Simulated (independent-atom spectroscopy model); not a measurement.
## X-ray reflectivity of BaTiO₃ / Pd / MgO / SiO₂

Simulated: specular X-ray reflectivity by Parratt recursion with Névot-Croce roughness and Henke factors; no beam divergence or background; θ is the grazing angle of incidence, not 2θ. Photon energy 10000 eV; layers from the top.

```
 layer  density (g/cm³)  thickness (nm)  roughness of its top (nm)
BaTiO₃             5.25              53                       0.23
    Pd            10.34            2.06                       0.69
   MgO             3.58            2.18                       0.61
  SiO₂              2.2       substrate                       0.36
```

(θ (°), log₁₀ R): (0.060, -0.02), (0.070, -0.02), (0.080, -0.02), (0.090, -0.02), (0.100, -0.03), (0.110, -0.03), (0.120, -0.04), (0.130, -0.04), (0.140, -0.04), (0.150, -0.05), (0.160, -0.05), (0.170, -0.06), (0.180, -0.07), (0.190, -0.07), (0.200, -0.09), (0.210, -0.10), (0.220, -0.12), (0.230, -0.14), (0.240, -0.20), (0.250, -0.32), (0.260, -0.51), (0.270, -0.65), (0.280, -0.99), (0.290, -0.83), (0.300, -0.93), (0.310, -1.50), (0.320, -1.32), (0.330, -1.03), (0.340, -1.18), (0.350, -1.88), (0.360, -1.90), (0.370, -1.32), (0.380, -1.25), (0.390, -1.56), (0.400, -2.66), (0.410, -2.06), (0.420, -1.52), (0.430, -1.44), (0.440, -1.69), (0.450, -2.55), (0.460, -2.65), (0.470, -1.82), (0.480, -1.63), (0.490, -1.73), (0.500, -2.19), (0.510, -4.55), (0.520, -2.36), (0.530, -1.90), (0.540, -1.82), (0.550, -2.01), (0.560, -2.61), (0.570, -3.90), (0.580, -2.41), (0.590, -2.06), (0.600, -2.02), (0.610, -2.24), (0.620, -2.89), (0.630, -3.86), (0.640, -2.58), (0.650, -2.24)

The reflectivity stays below one half from 0.25° on. Away from its ends the grid shows 8 minima deeper than 0.02 in log₁₀ R, and log₁₀ R is -2.2 at 0.65°.
